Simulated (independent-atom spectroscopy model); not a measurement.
Calculated thin-foil intensities (RBEB ionisation, xraylib yields and rates) for an ideal detector. Only a fixed set of main lines is modelled (Kα, Kβ; from Sc Lℓ, Lη, Lα, Lβ1-4,6,15, Lγ1-3; from Gd Mα and Mβ, which are rough), and Siegbahn partners within 80 eV are merged at their weighted mean. Lines under 0.5 % are left out. Conditions: 200 keV beam, spectrum up to 10 keV.

Question: Every element of the compound shows at least one peak. Which elements are present, and in what ratio?

```
energy (keV)  relative intensity
       0.525               100.0
       0.811                 6.0
       0.831                 1.4
       0.929                97.1
       0.949                24.9
       1.022                 4.9
       1.348                53.4
       1.388                18.9
       5.943                 2.0
       6.716                46.9
       6.790                0.54
       7.471                 4.0
       7.526                20.7
       7.653                 5.5
       7.910                 8.0
       8.041                92.7
       8.757                 3.7
       8.905                12.4
       9.072                 2.3
```

In this model the signal per atom, relative to the largest, is 0.468 for the peak at 0.525, 0.908 for the peak at 0.929, 1.00 for the peak at 1.348.

Answer: HoCu₂O₄. Assignments: 0.525 O Kα1,2, 0.811 Cu Lℓ, 0.831 Cu Lη, 0.929 Cu Lα1,2, 0.949 Cu Lβ1, 1.022 Cu Lβ3,4, 1.348 Ho Mα1,2, 1.388 Ho Mβ, 5.943 Ho Lℓ, 6.716 Ho Lα1,2, 6.790 Ho Lη, 7.471 Ho Lβ4, 7.526 Ho Lβ1, 7.653 Ho Lβ3, 7.910 Ho Lβ2,15, 8.041 Cu Kα1,2, 8.757 Ho Lγ1, 8.905 Cu Kβ1,3, 9.072 Ho Lγ2,3. Intensity over signal per atom gives O 100.0/0.468 ≈ 210, Cu 97.1/0.908 ≈ 110, Ho 53.4/1.00 ≈ 53, in the ratio 4 : 2 : 1.
